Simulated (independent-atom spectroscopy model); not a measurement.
# Ion backscattering of CmSe₂

Material: CmSe₂, density 9.578 g/cm³ (from a cell in the Crystallography Open Database). Simulated ion backscattering from a thin film (Rutherford cross sections with L'Ecuyer screening, mean atomic weights, no energy loss or resonances); ideal resolution, and atoms about as light as the ion give no peak.

Conditions: 0.2 MeV ¹H ions, scattering angle 160°.

```
energy (keV)  assignment  relative intensity  kinematic factor  cross section (b/sr)
       190.3          Se                27.4            0.9517                  38.7
       196.9          Cm               100.0            0.9843                   283
```

Q: How do the shares of the listed intensity compare with the atomic fractions?

A: Cm: 78.5 % of the intensity, 33.3 % of the atoms; Se: 21.5 % of the intensity, 66.7 % of the atoms. The Rutherford cross section grows roughly as Z².
